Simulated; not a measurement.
**How far is this InP from the hull?**

These are results of an electronic-structure code, DFT PBE, scalar-relativistic, plane waves, PAW, not measurements. Settings: cutoff 420 eV, Γ-centred meshes spaced at most about 0.3 Å⁻¹, and about 0.25 Å⁻¹ or finer for metals (2π included), Gaussian smearing. No spin polarisation.

The zero of energy is the elements' standard structures at the same level; no fitted shifts are applied. The references include black phosphorus.

Temperature and zero-point effects are left out. The reference form of P is held partly by dispersion forces, which this level lacks.

The competitors are the elements and 2 reference phases of this chemical system (from databases or known types: InP, InP3), relaxed at the same level; other known phases may be missing.

The candidate was reached from: random cell.

```
In P
1.0
     5.34981    0.00000    0.00000
     0.00000    5.34981    0.00000
     0.00000    0.00000    5.34981
In P
3 3
Direct
  0.50000 0.00000 0.00000
  0.00000 0.50000 0.00000
  0.00000 0.00000 0.50000
  0.00000 0.50000 0.50000
  0.50000 0.00000 0.50000
  0.50000 0.50000 0.00000
```

Problem. Where does it stand against these competitors?

Solution. Not the lowest form: another structure of the same formula lies lower. Its formation energy is 0.527 eV/atom. The lowest competing phase at this composition is this:

```
phase      space group             source  share of atoms  ΔE_f (eV/atom)
  InP  F-43m (No. 216)  Materials Project          1.0000          -0.245
```

The candidate lies 0.77 eV/atom above this phase. The candidate matches no cell in the subsets of the Crystallography Open Database and the Materials Project at hand. A phase this far over the hull is unlikely to be made.
